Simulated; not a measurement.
K6MgSb2S8, one structure, two calculations

Cell: a Materials Project structure (computed, not necessarily an observed phase), atoms as given.

```xyz
17
Lattice="8.0720 0.0000 0.0000 0.2722 8.2907 0.0000 2.7436 0.2585 8.0309" Properties=species:S:1:pos:R:3 pbc="T T T"
K     7.4241    8.2359    6.0134
K     4.4730    4.0355    2.3621
K     8.6161    5.2682    1.9708
K     3.6871    8.2746    5.6637
K     4.3462    3.8135    6.3230
K     5.8459    0.0667    1.2606
Mg    7.9005    1.8144    3.3223
Sb    8.1881    4.4765    6.0098
Sb    2.3230    0.6005    1.5956
S     5.6062    1.6251    3.9188
S     6.5440    5.5418    4.6681
S     0.3748    1.9574    0.8491
S     9.6018    6.0055    7.1655
S     9.4569    7.9488    3.5086
S     9.6191    3.3110    4.4655
S     2.7011    6.9073    0.2203
S     7.2220    2.9524    7.5403
```

Atom numbers follow the list; atoms alike are taken as one site, whose name carries the number of the first.

First run. All values are calculated (DFT, PBE, plane waves and PAW, scalar-relativistic, 420 eV cutoff, Γ-centred 5×4×4 k-points, Fermi–Dirac smearing 0.05 eV), not measured.

```csv
site,atom,V_zz (10²¹ V/m²),η
K1,1,-1.65,0.88
K4,4,2.67,0.35
K5,5,-1.53,0.78
Mg,7,-1.98,0.17
Sb8,8,4.74,0.50
Sb9,9,-24.3,0.36
S10,10,4.32,0.08
S11,11,21.6,0.08
S12,12,12.42,0.42
S13,13,20.9,0.05
S14,14,13.67,0.29
S15,15,17.89,0.28
S16,16,14.11,0.22
S17,17,22.1,0.11
```

Second run. The same atoms and settings, except that the functional is PBEsol.

Q: What does the second run give?

A: 

```json
{"site": "K1", "atom": "1", "V_zz": "-1.59", "η": "0.84", "change of V_zz": "+0.06"}
{"site": "K4", "atom": "4", "V_zz": "2.49", "η": "0.36", "change of V_zz": "-0.18"}
{"site": "K5", "atom": "5", "V_zz": "-1.43", "η": "0.76", "change of V_zz": "+0.10"}
{"site": "Mg", "atom": "7", "V_zz": "-1.86", "η": "0.17", "change of V_zz": "+0.12"}
{"site": "Sb8", "atom": "8", "V_zz": "4.69", "η": "0.50", "change of V_zz": "-0.05"}
{"site": "Sb9", "atom": "9", "V_zz": "-23.6", "η": "0.36", "change of V_zz": "+0.71"}
{"site": "S10", "atom": "10", "V_zz": "4.15", "η": "0.08", "change of V_zz": "-0.17"}
{"site": "S11", "atom": "11", "V_zz": "21.3", "η": "0.08", "change of V_zz": "-0.29"}
{"site": "S12", "atom": "12", "V_zz": "12.34", "η": "0.41", "change of V_zz": "-0.08"}
{"site": "S13", "atom": "13", "V_zz": "20.7", "η": "0.06", "change of V_zz": "-0.21"}
{"site": "S14", "atom": "14", "V_zz": "13.61", "η": "0.28", "change of V_zz": "-0.06"}
{"site": "S15", "atom": "15", "V_zz": "17.77", "η": "0.28", "change of V_zz": "-0.12"}
{"site": "S16", "atom": "16", "V_zz": "13.93", "η": "0.21", "change of V_zz": "-0.18"}
{"site": "S17", "atom": "17", "V_zz": "21.8", "η": "0.10", "change of V_zz": "-0.23"}
```

The largest change of V_zz is on Sb9, from -24.3 to -23.6. In per cent, |V_zz| changes by -7 to -3 on K, -6 on Mg, -3 to -1 on Sb, -4 to 0 on S (all sites that start above 0.5). The table leaves out 3 of the 17 sites, with |V_zz| up to 2.18; their tensors move by 0.12 at most along any direction. The statements above cover all sites.

Without spin–orbit coupling (the program notes it for Sb) the gradients can shift by some per cent, and by up to a factor of two, as the program warns.
For the first run: With these PAW files V_zz is typically within 2 to 3 % of all-electron values, but misses above 10 % occur on Sb.

Time and hardware: of two timed runs behind this (inputs of 17 atoms), the shorter took 3.9 min of wall time and the longer 4.3 min, on 2 threads of Intel Xeon at 2.5 GHz (Skylake/Cascade Lake). Launch command: `dft run input.yaml --threads 2 --pin off --max-ram 5120MiB --backend cpu --events-out ev --progress --plain --runs-dir out`. The hosts were shared with other jobs. The program was a development build.
